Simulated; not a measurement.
Wires are cut from relaxed bulk SiC (F-43m, 10.34 Å³/atom, gap on the mesh 1.24 eV); atoms and period are relaxed, and energies count from that bulk. Caps count from half an H2 molecule.

Level of theory: DFT PBEsol, scalar-relativistic, plane waves, PAW.

Plane waves to 420 eV, a k mesh through Γ of 1×1×8 on the computed 26-atom cell and Gaussian smearing (0.05 eV); no spin polarisation.

Start ([001] wire, 12 host atoms a period with H caps):

```yaml
crystal:
  lattice:
    - [15.90000, 0.00000, 0.00000]
    - [0.00000, 16.20000, 0.00000]
    - [0.00000, 0.00000, 4.35684]
  atoms:
    - { symbol: Si, position: [0.52699, 0.52649, 0.00000] }
    - { symbol: C, position: [0.59549, 0.59373, 0.75000] }
    - { symbol: Si, position: [0.52699, 0.39202, 0.50000] }
    - { symbol: Si, position: [0.52699, 0.66096, 0.50000] }
    - { symbol: C, position: [0.32148, 0.45925, 0.25000] }
    - { symbol: C, position: [0.59549, 0.45925, 0.25000] }
    - { symbol: Si, position: [0.38998, 0.52649, 0.50000] }
    - { symbol: Si, position: [0.66400, 0.52649, 0.50000] }
    - { symbol: C, position: [0.45849, 0.32478, 0.25000] }
    - { symbol: C, position: [0.45849, 0.59373, 0.25000] }
    - { symbol: Si, position: [0.38998, 0.39202, 0.00000] }
    - { symbol: C, position: [0.45849, 0.45925, 0.75000] }
    - { symbol: H, position: [0.63507, 0.63257, 0.89444] }
    - { symbol: H, position: [0.58109, 0.33892, 0.69745] }
    - { symbol: H, position: [0.58109, 0.71406, 0.30255] }
    - { symbol: H, position: [0.47289, 0.71406, 0.69745] }
    - { symbol: H, position: [0.28190, 0.49810, 0.10556] }
    - { symbol: H, position: [0.28190, 0.42041, 0.39444] }
    - { symbol: H, position: [0.63507, 0.42041, 0.10556] }
    - { symbol: H, position: [0.33588, 0.57959, 0.69745] }
    - { symbol: H, position: [0.71810, 0.57959, 0.30255] }
    - { symbol: H, position: [0.71810, 0.47339, 0.69745] }
    - { symbol: H, position: [0.49807, 0.28594, 0.10556] }
    - { symbol: H, position: [0.41891, 0.28594, 0.39444] }
    - { symbol: H, position: [0.41891, 0.63257, 0.10556] }
    - { symbol: H, position: [0.33588, 0.33892, 0.80255] }
```

Give the relaxed structure and its energy.

The free energy falls by 4 meV/atom.

```
excess energy (eV per host atom)                      : -0.030
line energy (eV/Å)                                    : -0.082
period (Å)                                            : 4.439
gap on the mesh (eV)                                  : 4.26
highest filled level or Fermi level under vacuum (eV) : 6.08
```

Relaxed structure:
```yaml
crystal:
  lattice:
    - [15.90000, 0.00000, 0.00000]
    - [0.00000, 16.20000, 0.00000]
    - [0.00000, 0.00000, 4.43887]
  atoms:
    - { symbol: Si, position: [0.52677, 0.52628, 0.99841] }
    - { symbol: C, position: [0.59396, 0.59222, 0.74448] }
    - { symbol: Si, position: [0.52575, 0.39273, 0.49700] }
    - { symbol: Si, position: [0.52702, 0.66004, 0.49984] }
    - { symbol: C, position: [0.32322, 0.45897, 0.24891] }
    - { symbol: C, position: [0.59378, 0.46107, 0.25589] }
    - { symbol: Si, position: [0.39070, 0.52527, 0.49699] }
    - { symbol: Si, position: [0.66306, 0.52653, 0.49984] }
    - { symbol: C, position: [0.45820, 0.32649, 0.24891] }
    - { symbol: C, position: [0.46033, 0.59204, 0.25589] }
    - { symbol: Si, position: [0.39011, 0.39214, 0.00034] }
    - { symbol: C, position: [0.45803, 0.45881, 0.75056] }
    - { symbol: H, position: [0.63436, 0.63188, 0.88701] }
    - { symbol: H, position: [0.58200, 0.33901, 0.68769] }
    - { symbol: H, position: [0.58176, 0.71573, 0.31246] }
    - { symbol: H, position: [0.47212, 0.71514, 0.68886] }
    - { symbol: H, position: [0.28235, 0.49918, 0.11147] }
    - { symbol: H, position: [0.28221, 0.41929, 0.38794] }
    - { symbol: H, position: [0.63423, 0.42046, 0.11695] }
    - { symbol: H, position: [0.33597, 0.58048, 0.68770] }
    - { symbol: H, position: [0.71980, 0.58024, 0.31246] }
    - { symbol: H, position: [0.71920, 0.47264, 0.68885] }
    - { symbol: H, position: [0.49917, 0.28639, 0.11147] }
    - { symbol: H, position: [0.41777, 0.28624, 0.38794] }
    - { symbol: H, position: [0.41895, 0.63174, 0.11696] }
    - { symbol: H, position: [0.33485, 0.33791, 0.80820] }
```

Each run keeps its start's symmetry and one magnetic start, so lower states can exist.

It took 75 s on 4 threads of Arm Neoverse V2 (shared host), peak memory 1.6 GiB.